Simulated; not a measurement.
Total density of states per atom from PBE in a plane-wave PAW code, in 0.25 eV bins, energy from the valence-band maximum:

(E (eV), states/eV/atom): (-7.86, 0.01); (-7.61, 0.03); (-7.36, 0.05); (-7.11, 0.07); (-6.86, 0.10); (-6.61, 0.11); (-6.36, 0.12); (-6.11, 0.13); (-5.86, 0.14); (-5.61, 0.17); (-5.36, 0.23); (-5.11, 0.27); (-4.86, 0.20); (-4.61, 0.16); (-4.36, 0.25); (-4.11, 0.44); (-3.86, 0.48); (-3.61, 0.47); (-3.36, 0.50); (-3.11, 0.41); (-2.86, 0.33); (-2.61, 0.50); (-2.36, 0.69); (-2.11, 1.12); (-1.86, 1.08); (-1.61, 0.70); (-1.36, 0.62); (-1.11, 0.68); (-0.86, 0.59); (-0.61, 0.28); (-0.36, 0.17); (-0.11, 0.10); (0.14, 0.00); (0.39, 0.00); (0.64, 0.00); (0.89, 0.00); (1.14, 0.00); (1.39, 0.00); (1.64, 0.00); (1.89, 0.00); (2.14, 0.00); (2.39, 0.00); (2.64, 0.01); (2.89, 0.02); (3.14, 0.03); (3.39, 0.04); (3.64, 0.09); (3.89, 0.19); (4.14, 0.36); (4.39, 0.51); (4.64, 0.26); (4.89, 0.31); (5.14, 0.53); (5.39, 0.47); (5.64, 0.42); (5.89, 0.45); (6.14, 0.33); (6.39, 0.34); (6.64, 0.31); (6.89, 0.33); (7.14, 0.31)

### Question
Pick the material that matches.
A. IrO2, rutile
B. BaAlHO2, P4/mmm (Ba on 1d, Al on 1a, O on 2f, H on 1b)
C. LaGeO, P4/nmm (La on 2c, Ge on 2a, O on 2c)
D. AlBPd3, cubic perovskite

### Answer
B, BaAlHO2, P4/mmm (Ba on 1d, Al on 1a, O on 2f, H on 1b). Top 1 eV of the valence band: O 2p 92 %. Bottom 1 eV of the conduction band: Al 3s 60 %, O 2s 14 %, O 2p 7 %, Al 3p 5 %, outside the projected shells 10 %. Projections are on Löwdin-orthogonalised atomic valence shells; empty p or d shells of many metals are not among them.

The start of the workflow was typed in or built on a structure type; neither database checked (COD, Materials Project) lists it. Whether it is the stable phase at ambient conditions was not checked. The cell was relaxed with PBE under the symmetry of its start; its stability against distortions is not shown here. Scalar-relativistic: spin–orbit coupling is off unless named, which matters more the heavier the elements.

Potentials: the earlier of the program's two PAW sets.
